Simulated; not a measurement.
Input file for the program:

Input:
```yaml
crystal:
  lattice:
    - [0.0, 2.2947754758, 2.2947754758]
    - [2.2947754758, 0.0, 2.2947754758]
    - [2.2947754758, 2.2947754758, 0.0]
  atoms:
    - { symbol: S, position: [0.0, 0.0, 0.0] }
    - { symbol: Be, position: [0.5, 0.5, 0.5] }
kpoints:
  mp_grid: { grid: [10, 10, 10] }
hamiltonian:
  xc: pbesol
  pseudopotentials: { paw: { folder: ./paw }, kind: paw }
scf:
  occupations: { method: fixed }
dielectric: {}
```

Output (shortened):

```
Pseudopotential: S, paw, valence charge 6
Pseudopotential: Be, paw, valence charge 2
Functional definition: PBEsol
Crystal: 2 atoms, lattice volume = 24.169 Å³
Basis set: ecut = 420 eV, 459 PW (Γ), exchange–correlation on 48×48×48 points (8 copies of the dense FFT grid, shifted against one another)
Bands: 8, of which v1, the nominal top of the filled ones, is band 4 counted from 1 (3 counted from 0)
Symmetry: 48 space group operations
k-points: 102 of 1000 (irreducible under 8 space group operations, time reversal used)
SCF iter   1: F=—  HF=-976.487483 eV  |F-HF|=—  |Δ(HF+E_count)|=         —  Δρ=2.43e-2  dr2=1.42e-1  ethr=3.10e-3  ⟨swp⟩=4.5  Hψ=5835  notcnv=0  defer=185
preconditioner: auto → none
SCF iter   2: F=—  HF=-976.457247 eV  |F-HF|=—  |Δ(HF+E_count)|=   3.02e-2  Δρ=1.04e-2  dr2=1.31e-2  ethr=1.78e-3  ⟨swp⟩=2.4  Hψ=1922  notcnv=0  defer=199
SCF iter   3: F=—  HF=-976.456996 eV  |F-HF|=—  |Δ(HF+E_count)|=   2.52e-4  Δρ=3.95e-3  dr2=2.14e-3  ethr=1.63e-4  ⟨swp⟩=2.4  Hψ=1133  notcnv=0  defer=199
SCF iter   4: F=—  HF=-976.457081 eV  |F-HF|=—  |Δ(HF+E_count)|=   8.56e-5  Δρ=1.78e-4  dr2=9.74e-6  ethr=2.68e-5  ⟨swp⟩=2.2  Hψ=1098  notcnv=0  defer=199
SCF iter   5: F=—  HF=-976.457086 eV  |F-HF|=—  |Δ(HF+E_count)|=   4.49e-6  Δρ=4.26e-5  dr2=1.19e-7  ethr=1.22e-7  ⟨swp⟩=2.2  Hψ=1223  notcnv=0  defer=94
SCF iter   6: F=—  HF=-976.457087 eV  |F-HF|=—  |Δ(HF+E_count)|=   8.28e-7  Δρ=1.39e-5  dr2=1.67e-8  ethr=1.49e-9  ⟨swp⟩=2.1  Hψ=1230  notcnv=0
SCF iter   7: F=—  HF=-976.457087 eV  |F-HF|=—  |Δ(HF+E_count)|=   1.58e-8  Δρ=2.59e-6  dr2=6.16e-10  ethr=2.09e-10  ⟨swp⟩=2.2  Hψ=1234  notcnv=0
SCF iter   8: F=-976.457087 eV  HF=-976.457087 eV  |F-HF|=2.27e-13  |Δ(HF+E_count)|=  5.40e-10  Δρ=1.06e-7  dr2=1.58e-12  ethr=1.25e-12  ⟨swp⟩=4.3  Hψ=3755  notcnv=0
SCF 1 converged in 8 iterations: F = -976.457087 eV  dr2 = 1.58e-12
NSCF: frozen V_eff on 19 k-points
DFPT response loops at Γ: preconditioner auto → none (the input reference at scf.mixing.eps_inf says where Resta's filter doesn't serve); β = 0.50 …
── the response to a field inside a basis, on 10×10×10 k-points: an SCF that follows is theirs, and a resumed run solves both again ──
Crystal: 2 atoms, lattice volume = 24.169 Å³
Bands: 5, of which v1, the nominal top of the filled ones, is band 4 counted from 1 (3 counted from 0)
k-points: 110 of 1000 (irreducible under 12 space group operations)
SCF iter   1: F=—  HF=-976.457285 eV  |F-HF|=—  |Δ(HF+E_count)|=         —  Δρ=1.30e-4  dr2=6.66e-7  ethr=1.00e-1
preconditioner: auto → none
SCF iter   2: F=—  HF=-976.457286 eV  |F-HF|=—  |Δ(HF+E_count)|=   1.17e-6  Δρ=6.64e-5  dr2=1.10e-7  ethr=8.32e-9
SCF iter   3: F=-976.457286 eV  HF=-976.457286 eV  |F-HF|=3.26e-8  |Δ(HF+E_count)|=   4.11e-7  Δρ=1.83e-5  dr2=1.03e-8  ethr=1.38e-9
SCF 1 converged in 3 iterations: F = -976.457286 eV  dr2 = 1.03e-8
DFPT response loops at Γ: mixed as the last ones told, above
SCF converged after 8 iterations
Free energy (F): -976.457087 eV
Harris-Foulkes:  -976.457087 eV  (|F-HF|=2.27e-13)
Internal energy: -976.457087 eV  (E = F + TS)
E sigma→0 (E₀):  -976.457087 eV
Fermi energy:    8.254344 eV
--- Per-component energies (eV) ---
  E_band       = 18.826634
  E_kinetic    = 127.112143
  E_local      = -79.476908  (includes V_loc(G=0)·N_el)
  E_nonlocal   = 37.888150
  E_hartree    = 24.276997
  E_xc         = -108.984044
  E_vxc        = -104.367198  (∫ρ·V_xc dr)
  E_paw        = -648.617979  (= ΣΔE_a)
  E_vpaw       = -10.883554  (= ΣTr[D̂ρ^β])
  E_aug_tail   =  0.000000  (compensation charges beyond the density's cutoff)
  E_ewald      = -328.726926
  E_core_change = 0.071481  (= ΣΔE_core)
  E_smearing   =  0.000000  (= −TS)
  E_closure    = 0.000000  (closes the sum)
  Σ components = -976.457087   (vs F -976.457087, Δ=0.00e0)
  [band-id]    e_kinetic+e_local+e_nonlocal+2·e_hartree+e_vxc+e_vpaw+e_augmentation_tail = 18.826626   (vs E_band 18.826634, Δ=-8.45e-6)
--- Band table (eV; the first three rows and the last of 102) ---
  k-point 0: bands = ["-7.0656", "7.9964", "7.9964", "7.9964", "13.8573", "16.9207", "16.9207", "16.9207"]
  k-point 1: bands = ["-6.9124", "7.0479", "7.9495", "7.9495", "14.2065", "16.4445", "16.4445", "16.6108"]
  k-point 2: bands = ["-6.4676", "5.1087", "7.8520", "7.8520", "13.8205", "14.7511", "14.7511", "17.5480"]
  k-point 101: bands = ["-3.5326", "2.1378", "3.1894", "4.2679", "12.2268", "15.0191", "15.9618", "18.9877"]
--- Dielectric response (ions clamped): 3 representative field directions + reference, inside a basis on a mesh of 1000 k-points (Σ response iterations 12) ---
  ε∞ (high-frequency dielectric tensor):
        9.202571     0.000000     0.000000
        0.000000     9.202571     0.000000
        0.000000     0.000000     9.202571
  Born effective charges Z* (e; rows j = field, columns β = displacement):
    site 0:
        -2.83653    0.00000    0.00000
         0.00000   -2.83653    0.00000
         0.00000    0.00000   -2.83653
    site 1:
         2.83653    0.00000    0.00000
         0.00000    2.83653    0.00000
         0.00000    0.00000    2.83653
  Z* charge neutrality: 7.969e-5 e pre-enforcement
  solved inside a basis spanned on kpoints, on 10×10×10 k-points, its susceptibility summed on 14×14×14 …
```

Cost: roughly 13 core-seconds on shared cores.

Space group Fm-3m (rock salt). The start of the workflow was typed in or built on a structure type; neither database checked (COD, Materials Project) lists it. COD files the formula under space group No. 216, so this cell is another polymorph or a model. Its standing as an ambient phase is unchecked. The PBEsol relaxation kept the symmetry of its start. At this level the phase is dynamically unstable (imaginary phonons).

Potentials: the earlier of the program's two PAW sets. The files were generated under PBE; for other functionals the program regenerates the frozen cores, and for LDA and PBEsol the local potential too.

The program is a plane-wave DFT code.
